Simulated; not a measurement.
Ti2N:
```cif
data_N2Ti4
_chemical_formula_sum 'Ti4 N2'
_space_group_name_H-M_alt 'P42/mnm'
_space_group_IT_number 136
_space_group_name_Hall '-P 4n 2n'
_cell_length_a 4.95275
_cell_length_b 4.95275
_cell_length_c 3.03351
_cell_angle_alpha 90.000
_cell_angle_beta 90.000
_cell_angle_gamma 90.000
loop_
_atom_site_label
_atom_site_type_symbol
_atom_site_symmetry_multiplicity
_atom_site_Wyckoff_symbol
_atom_site_fract_x
_atom_site_fract_y
_atom_site_fract_z
_atom_site_occupancy
Ti1 Ti 4 f 0.29707 0.29707 0.00000 1
N1 N 2 a 0.00000 0.00000 0.00000 1
```

Relaxed with PBE.

### Question
Which orbitals make up the states near the Fermi level in PBE in a plane-wave PAW code?

### Answer
Within 0.5 eV of the Fermi level: Ti 3d 90 %. Projections are on Löwdin-orthogonalised atomic valence shells; empty p or d shells of many metals are not among them.

### Question
Tabulate the density of states.

### Answer
States/eV per cell of 6 atoms, in 0.25 eV bins, energy from the Fermi level.

```
E (eV)  total  Ti 3d  N 2p  Ti 4s
------  -----  -----  ----  -----
-7.85    0.00   0.00  0.00   0.00
-7.60    0.00   0.00  0.00   0.00
-7.35    0.00   0.00  0.00   0.00
-7.10    0.00   0.00  0.00   0.00
-6.85    0.00   0.00  0.00   0.00
-6.60    0.00   0.00  0.00   0.00
-6.35    2.14   0.58  1.20   0.26
-6.10    3.90   1.02  2.18   0.51
-5.85    6.52   1.50  3.71   0.96
-5.60    3.42   0.75  2.02   0.48
-5.35    3.12   0.82  1.85   0.29
-5.10    4.65   1.22  2.96   0.32
-4.85    6.96   1.83  4.66   0.26
-4.60    8.44   2.21  5.87   0.10
-4.35    3.92   0.88  2.84   0.05
-4.10    3.87   0.70  2.97   0.03
-3.85    0.71   0.14  0.54   0.00
-3.60    0.36   0.08  0.24   0.02
-3.35    0.18   0.07  0.05   0.04
-3.10    0.25   0.13  0.02   0.08
-2.85    0.38   0.20  0.03   0.12
-2.60    0.54   0.30  0.04   0.17
-2.35    0.74   0.43  0.05   0.22
-2.10    1.08   0.65  0.06   0.31
-1.85    1.54   1.02  0.08   0.38
-1.60    4.78   3.85  0.13   0.62
-1.35    6.83   5.83  0.19   0.57
-1.10    8.46   7.02  0.15   0.68
-0.85    4.52   3.72  0.12   0.33
-0.60    4.44   3.81  0.12   0.22
-0.35    3.65   3.26  0.11   0.14
-0.10    2.95   2.68  0.10   0.10
0.15     2.81   2.53  0.12   0.10
0.40     3.08   2.81  0.12   0.09
0.65     4.35   3.99  0.16   0.11
0.90     6.13   5.66  0.24   0.11
1.15     4.97   4.53  0.25   0.07
1.40     5.00   4.60  0.21   0.10
1.65     6.21   5.81  0.19   0.10
1.90     6.28   5.92  0.18   0.08
2.15     8.36   7.84  0.29   0.08
2.40     8.36   7.85  0.31   0.07
2.65     7.47   7.08  0.22   0.07
2.90     7.86   7.49  0.19   0.09
3.15     5.85   5.53  0.17   0.06
3.40     5.87   5.07  0.42   0.14
```

Space group P4_2/mnm (anti-rutile). The first step of the workflow began from a Materials Project structure, measured or hypothetical; the Crystallography Open Database files this formula in space group No. 136, but the cells were not matched. Whether it is the stable phase at ambient conditions was not checked. The cell was relaxed with PBE under the symmetry of its start; its stability against distortions is not shown here. No spin polarisation was allowed.

Potentials: the later of the program's two PAW sets.
